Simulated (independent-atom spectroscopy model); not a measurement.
# X-ray reflectivity of SiO₂ / SiC

Calculated: specular X-ray reflectivity by Parratt recursion with Névot-Croce roughness and Henke factors; no beam divergence or background; θ is the grazing angle of incidence, not 2θ. Photon energy 17479.3 eV; layers from the top.

| layer | density (g/cm³) | thickness (nm) | roughness of its top (nm) |
| --- | --- | --- | --- |
| SiO₂ | 2.06 | 32.3 | 0.64 |
| SiC | 3.21 | substrate | 0.25 |

```csv
θ (°),log₁₀ R
0.06,0.00
0.07,0.00
0.08,0.00
0.09,-0.01
0.1,-0.02
0.11,-0.04
0.12,-0.14
0.13,-1.52
0.14,-1.84
0.15,-1.35
0.16,-1.42
0.17,-1.81
0.18,-2.82
0.19,-2.73
0.2,-2.15
0.21,-2.07
0.22,-2.26
0.23,-2.78
0.24,-3.86
0.25,-2.99
0.26,-2.63
0.27,-2.60
0.28,-2.82
0.29,-3.38
0.3,-4.29
0.31,-3.38
0.32,-3.05
0.33,-3.02
0.34,-3.24
0.35,-3.79
0.36,-4.77
0.37,-3.78
0.38,-3.43
0.39,-3.38
0.4,-3.56
0.41,-4.08
0.42,-5.33
0.43,-4.20
0.44,-3.78
0.45,-3.69
0.46,-3.84
0.47,-4.29
0.48,-5.70
0.49,-4.63
0.5,-4.12
0.51,-3.98
0.52,-4.09
0.53,-4.47
0.54,-5.64
0.55,-5.11
```

The reflectivity stays below one half from 0.13° on. Away from its ends the grid shows 8 minima deeper than 0.02 in log₁₀ R, and log₁₀ R is -5.1 at 0.55°.
